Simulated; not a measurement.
LaBi (rock salt)

```cif
data_BiLa
_chemical_formula_sum 'La1 Bi1'
_space_group_name_H-M_alt 'P 1'
_space_group_IT_number 1
_cell_length_a 4.70991
_cell_length_b 4.70991
_cell_length_c 4.70991
_cell_angle_alpha 60.000
_cell_angle_beta 60.000
_cell_angle_gamma 60.000
loop_
_space_group_symop_operation_xyz
  'x, y, z'
loop_
_atom_site_label
_atom_site_type_symbol
_atom_site_fract_x
_atom_site_fract_y
_atom_site_fract_z
_atom_site_occupancy
La1 La 0.50000 0.50000 0.50000 1
Bi1 Bi 0.00000 0.00000 0.00000 1
```

E(V) scan at fixed shape, V₀ the volume above. Symmetry pins the atoms to their sites.

These are PBE (plane waves to 420 eV, PAW, scalar-relativistic) values and carry that method's errors. k mesh 12×12×12 (Γ-centred), Fermi-Dirac smearing 0.05 eV. Energies are smeared free energies. Stress and pressure are positive under compression. LaBi is run without spin polarisation. LaBi was relaxed with its symmetry unable to fall. Spin-orbit coupling is left out, though Bi is heavy. The zero of ΔE is the relaxed starting cell.

The scan covers V/V₀ from 0.900 to 1.100 in 9 points.

### Question
What is ΔE at V/V₀ = 0.900?

### Answer
65 meV/atom.

### Question
What pressure does the cell carry at V/V₀ = 0.900?

### Answer
6.2 GPa.

### Question
What is ΔE at V/V₀ = 1.100?

### Answer
46 meV/atom.

(Under strain, the slope of the energy per volume gives the stress and its curvature an elastic modulus.)
